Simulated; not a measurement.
Each is relaxed and computed with PBEsol (plane waves, PAW). Which is the only one with a gap?
A) Fe3Ge2, P-6m2 (Fe on 2g, Fe on 1e, Ge on 1f, Ge on 1c)
B) BiB, P6_222 (B on 3c, Bi on 3d)
C) FeBiO3, Ima2 (Bi on 4b, Fe on 4a, O on 8c, O on 4b)
D) Ga2BiAs, P-4m2 (Ga on 2g, Bi on 1a, As on 1c)

C, FeBiO3, Ima2 (Bi on 4b, Fe on 4a, O on 8c, O on 4b). FeBiO3: gap 0.83 eV (direct); BiB: metal; Ga2BiAs: metal; Fe3Ge2: metal. Spin orders computed, not proven ground states: FeBiO3, Ima2 (Bi on 4b, Fe on 4a, O on 8c, O on 4b) antiferromagnetic; Fe3Ge2, P-6m2 (Fe on 2g, Fe on 1e, Ge on 1f, Ge on 1c) ferromagnetic. Constructed cells (a structure type filled with these elements, in neither database checked): BiB, P6_222 (B on 3c, Bi on 3d). Typed or built starts, not in the databases checked: FeBiO3, Ima2 (Bi on 4b, Fe on 4a, O on 8c, O on 4b). Not the usual ambient phase: FeBiO3, Ima2 (Bi on 4b, Fe on 4a, O on 8c, O on 4b). Standing as an ambient phase not checked: Ga2BiAs, P-4m2 (Ga on 2g, Bi on 1a, As on 1c); Fe3Ge2, P-6m2 (Fe on 2g, Fe on 1e, Ge on 1f, Ge on 1c). All cells were relaxed under the symmetry of their starts (and spin orders); stability against distortions was not tested throughout. No Hubbard U is applied. Scalar-relativistic: spin–orbit coupling is off unless named, which matters more the heavier the elements.

Potentials: the later of the program's two PAW sets.
